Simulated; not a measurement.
Input file for the program:

Input:
```yaml
crystal:
  lattice:
    - [2.1172823266, -8.2767084786, 0.0]
    - [2.1172823266, 8.2767084786, 0.0]
    - [0.0, 0.0, 4.0879016095]
  atoms:
    - { symbol: La, position: [0.6087793278, 0.3912206722, 0.25] }
    - { symbol: La, position: [0.3912206722, 0.6087793278, 0.75] }
    - { symbol: Co, position: [0.8184354365, 0.1815645635, 0.25] }
    - { symbol: Co, position: [0.1815645635, 0.8184354365, 0.75] }
    - { symbol: Si, position: [0.9562085911, 0.0437914089, 0.25] }
    - { symbol: Si, position: [0.0437914089, 0.9562085911, 0.75] }
    - { symbol: Si, position: [0.2498717956, 0.7501282044, 0.25] }
    - { symbol: Si, position: [0.7501282044, 0.2498717956, 0.75] }
kpoints:
  mp_grid: { grid: [10, 10, 10] }
  band_path:
    path:
      - [[0.0, 0.0, 0.0], [-0.5, 0.5, 0.0], [-0.2663599599, 0.7336400401, 0.0]]  # Γ-Y-C_0
      - [[0.2663599599, 0.2663599599, 0.0], [0.0, 0.0, 0.0], [0.0, 0.0, 0.5], [0.2663599599, 0.2663599599, 0.5]]  # Σ_0-Γ-Z-A_0
      - [[-0.2663599599, 0.7336400401, 0.5], [-0.5, 0.5, 0.5], [-0.5, 0.5, 0.0]]  # E_0-T-Y
      - [[0.0, 0.0, 0.0], [0.0, 0.5, 0.0], [0.0, 0.5, 0.5], [0.0, 0.0, 0.5], [-0.5, 0.5, 0.5]]  # Γ-S-R-Z-T
    npoints: 10
hamiltonian:
  xc: r2scan
  pseudopotentials: { paw: { folder: ./paw }, kind: paw }
scf:
  n_extra_bands: 16
  convergence: { dr2_threshold: 0.0000000001 }
  occupations: { method: gaussian, width: 0.05 }
checkpoint: { write: metal.run }
output:
  forces: true
  stress: true
  eigenvalues: true
  cutoff_correction: 700 eV
  dos:
    e_range: [-15.0, 12.0]
    de: 0.05
    nscf_kmesh: { grid: [15, 15, 15] }
    projected: { site_lists: { cell: [Co, La, Si] } }
```

Output (shortened):

```
basis.fft_grid_basis auto: the FFT boxes are laid along the combinations [[1, 1, 0], [0, 1, 0], [0, 0, 1]] of the cell's own vectors, 4.235, 8.543 and 4.088 Å …
La: projections on atomic orbitals take those of the free atom [Kr 4d10] 4f0 5s2 5p6 5d1 6s2, of charge +0.00 (hamiltonian.pseudopotentials.projection_atoms) …
Pseudopotential: La, paw, valence charge 11
Pseudopotential: Co, paw, valence charge 17
Pseudopotential: Si, paw, valence charge 4
Functional definition: r2SCAN
Crystal: 8 atoms, lattice volume = 143.274 Å³
Basis set: ecut = 500 eV, 3679 PW (Γ), FFT grids on a1+a2, a2, a3, exchange–correlation on 128×256×120 points (64 copies of the dense FFT grid, shifted against one another)
Bands: 52, of which v1, the nominal top of the filled ones, is band 36 counted from 1 (35 counted from 0)
Symmetry: 8 space group operations
Space group: Cmcm (ITA 63), of the structure as read, at distance tolerance 5.2e-5 Å
k-points: 186 of 1000
SCF iter   1: F=—  HF=-25354.653996 eV  |F-HF|=—  |Δ(HF+E_count)|=         —  Δρ=6.85e-2  dr2=9.84e0  dr2_τ=9.46e-2  ethr=3.10e-3  ⟨swp⟩=6.3  Hψ=41346  notcnv=0  defer=36
preconditioner: auto → Kerker (q_TF=auto, 2.433 Å⁻¹)
SCF iter   2: F=—  HF=-25357.019179 eV  |F-HF|=—  |Δ(HF+E_count)|=    2.37e0  Δρ=1.63e-1  dr2=3.10e1  dr2_τ=1.87e-1  ethr=3.10e-3  ⟨swp⟩=4.1  Hψ=22754  notcnv=0  defer=1894  recentre
SCF iter   3: F=—  HF=-25354.587538 eV  |F-HF|=—  |Δ(HF+E_count)|=    2.43e0  Δρ=2.58e-2  dr2=2.13e0  dr2_τ=6.22e-3  ethr=3.10e-3  ⟨swp⟩=3.9  Hψ=20017  notcnv=0  defer=1908
SCF iter   4: F=—  HF=-25354.588461 eV  |F-HF|=—  |Δ(HF+E_count)|=   9.23e-4  Δρ=1.23e-2  dr2=5.72e-1  dr2_τ=9.80e-3  ethr=2.96e-3  ⟨swp⟩=2.2  Hψ=12232  notcnv=0  defer=1942
SCF iter   5: F=—  HF=-25354.564408 eV  |F-HF|=—  |Δ(HF+E_count)|=   2.41e-2  Δρ=1.82e-2  dr2=4.65e-1  dr2_τ=3.39e-3  ethr=7.95e-4  ⟨swp⟩=2.9  Hψ=12928  notcnv=0  defer=1942
SCF iter   6: F=—  HF=-25354.552131 eV  |F-HF|=—  |Δ(HF+E_count)|=   1.23e-2  Δρ=1.49e-3  dr2=4.74e-3  dr2_τ=1.03e-4  ethr=6.46e-4  ⟨swp⟩=3.0  Hψ=12446  notcnv=0  defer=1919
SCF iter   7: F=—  HF=-25354.552607 eV  |F-HF|=—  |Δ(HF+E_count)|=   4.77e-4  Δρ=2.30e-3  dr2=8.07e-3  dr2_τ=5.92e-5  ethr=6.58e-6  ⟨swp⟩=2.2  Hψ=13201  notcnv=0  defer=1919
SCF iter   8: F=—  HF=-25354.552230 eV  |F-HF|=—  |Δ(HF+E_count)|=   3.78e-4  Δρ=4.42e-4  dr2=3.48e-4  dr2_τ=2.45e-6  ethr=6.58e-6  ⟨swp⟩=2.0  Hψ=9093  notcnv=0  defer=1919
SCF iter  15: F=-25354.552213 eV  HF=-25354.552213 eV  |F-HF|=1.46e-11  |Δ(HF+E_count)|=  3.27e-11  Δρ=8.52e-8  dr2=1.23e-11  dr2_τ=9.37e-14  ethr=1.00e-12  ⟨swp⟩=12.2  Hψ=57088  notcnv=0
SCF 1 converged in 15 iterations: F = -25354.552213 eV  dr2 = 1.23e-11
NSCF: frozen V_eff on 114 k-points
NSCF: frozen V_eff on 512 k-points
SCF converged after 15 iterations
Free energy (F): -25354.552213 eV
Harris-Foulkes:  -25354.552213 eV  (|F-HF|=1.46e-11)
Internal energy: -25354.548241 eV  (E = F + TS)
E sigma→0 (E₀):  -25354.550227 eV
Entropy (-TS):   -0.003973 eV (-0.497 meV/atom)
Estimated correction to a cutoff of 700 eV: -0.008115 eV
Fermi energy:    12.303363 eV
--- Per-component energies (eV) ---
  E_band       = -680.927325
  E_kinetic    = 1133.259409
  E_local      = -9630.892676  (includes V_loc(G=0)·N_el)
  E_nonlocal   = 1138.414635
  E_hartree    = 4375.377785
  E_xc         = -659.068556
  E_vxc        = -783.537557  (∫ρ·V_xc dr)
  E_paw        = -16126.735958  (= ΣΔE_a)
  E_vpaw       = -1332.461771  (= ΣTr[D̂ρ^β])
  E_aug_tail   = -0.000096  (compensation charges beyond the density's cutoff)
  E_vtau       = 43.534914  (kinetic-family band-sum trace: ∫τ·v_τ [+ j·A + Jᵃ·Aᵃ] dr)
  E_ewald      = -5584.143087
  E_core_change = -0.759697  (= ΣΔE_core)
  E_smearing   = -0.003973  (= −TS)
  E_closure    =  0.000000  (closes the sum)
  Σ components = -25354.552213   (vs F -25354.552213, Δ=0.00e0)
  [band-id]    e_kinetic+e_local+e_nonlocal+2·e_hartree+e_vxc+e_vpaw+e_augmentation_tail+e_vtau = -680.927572   (vs E_band -680.927325, Δ=-2.48e-4)
--- Forces (eV/Å), atoms counted from 1 ---
  atom   1  La     0.00000000     0.00135440     0.00000000
  atom   2  La     0.00000000    -0.00135440     0.00000000
  atom   3  Co     0.00000000    -0.00140624     0.00000000
  atom   4  Co     0.00000000     0.00140624     0.00000000
  atom   5  Si     0.00000000    -0.00022889     0.00000000
  atom   6  Si     0.00000000     0.00022889     0.00000000
  atom   7  Si     0.00000000    -0.00105332     0.00000000
  atom   8  Si     0.00000000     0.00105332     0.00000000
  max |Σ_I F_I| component: 6.51e-19 eV/Å
--- Stress (GPa, compression-positive) ---
        0.006229       0.000000       0.000000
        0.000000      -0.001356       0.000000
        0.000000       0.000000      -0.002084
  P = ⅓ Tr σ = 0.0009 GPa (0.009 kbar)
--- Band table (eV; the first three rows and the last of 186) ---
  k-point 0: bands = ["-85.4584", "-85.4583", "-47.3712", "-47.3700", "-47.3586", "-47.3577", "-47.3418", "-47.3408", "-20.7324", "-20.7043", "-4.6127", "-4.1222", "-4.0642", "-4.0105", "-3.9643", "-3.8875", "1.2882", "2.9086", "5.4973", "6.7269", "8.1673", …
  k-point 1: bands = ["-85.4584", "-85.4583", "-47.3712", "-47.3700", "-47.3587", "-47.3578", "-47.3418", "-47.3408", "-20.7288", "-20.7021", "-4.5916", "-4.1330", "-4.0573", "-4.0070", "-4.0062", "-3.9473", "1.4060", "2.9611", "5.5888", "6.4834", "8.1679", …
  k-point 2: bands = ["-85.4583", "-85.4583", "-47.3711", "-47.3701", "-47.3587", "-47.3579", "-47.3417", "-47.3409", "-20.7193", "-20.6966", "-4.5338", "-4.2010", "-4.0958", "-4.0785", "-4.0391", "-3.9955", "1.7393", "3.1209", "5.7608", "5.8828", "7.6724", …
  k-point 185: bands = ["-85.4583", "-85.4583", "-47.3706", "-47.3706", "-47.3586", "-47.3586", "-47.3413", "-47.3413", "-20.6882", "-20.6882", "-4.5412", "-4.5412", "-4.1753", "-4.1753", "-3.9788", "-3.9788", "3.5177", "3.5177", "4.3843", "4.3843", "8.6999", …
```

Cost: very roughly 12 core-minutes on shared cores.

The first step of the workflow began from a Materials Project structure, measured or hypothetical; the Crystallography Open Database copy checked does not list it. Its standing as an ambient phase is unchecked. Symmetry was held in the r²SCAN relaxation; its stability against distortions is not shown here. No spin polarisation was allowed. Spin–orbit coupling is left out wherever it is not named.

Potentials: the earlier of the program's two PAW sets. The files were generated under PBE; for other functionals the program regenerates the frozen cores, and for LDA and PBEsol the local potential too.

The program is a plane-wave DFT code.
